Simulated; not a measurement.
An input:

Input:
```yaml
crystal:
  lattice:
    - [3.3397116132, 0.0, 0.0]
    - [-1.6698558066, 2.8922750983, 0.0]
    - [0.0, 0.0, 5.197514555]
  atoms:
    - { symbol: Sc, position: [0.3333333333, 0.6666666667, 0.9910845167] }
    - { symbol: N, position: [0.3333333333, 0.6666666667, 0.4074045863] }
    - { symbol: Al, position: [0.6666666667, 0.3333333333, 0.5037347358] }
    - { symbol: N, position: [0.6666666667, 0.3333333333, 0.8677761612] }
kpoints:
  mp_grid: { grid: [10, 10, 6] }
basis: { xc_grid: 2 }
hamiltonian:
  xc: pbe
  pseudopotentials: { paw: { folder: ./paw }, kind: paw }
scf:
  occupations: { method: gaussian, width: 0.01 }
relax:
  f_tol: 0.01
  max_steps: 60
  cell: { stress_tol: 0.015 }
output: { eigenvalues: true }
```

Task: How many symmetry operations and irreducible k-points will the run report?

Result: 6 operations, 72 of 600 k-points.

Task: With a cutoff of 420 eV, how many plane waves at Γ?

Result: 977.

It took very roughly 24 core-seconds on shared server cores.

Space group P3m1. The start of the workflow was typed in or built on a structure type; neither database checked (COD, Materials Project) lists it. Its standing as an ambient phase is unchecked. Symmetry was held in the PBE relaxation; whether a distortion lowers the energy is not shown. The run is not spin-polarised.

Potentials: the earlier of the program's two PAW sets.

The program is a plane-wave DFT code.
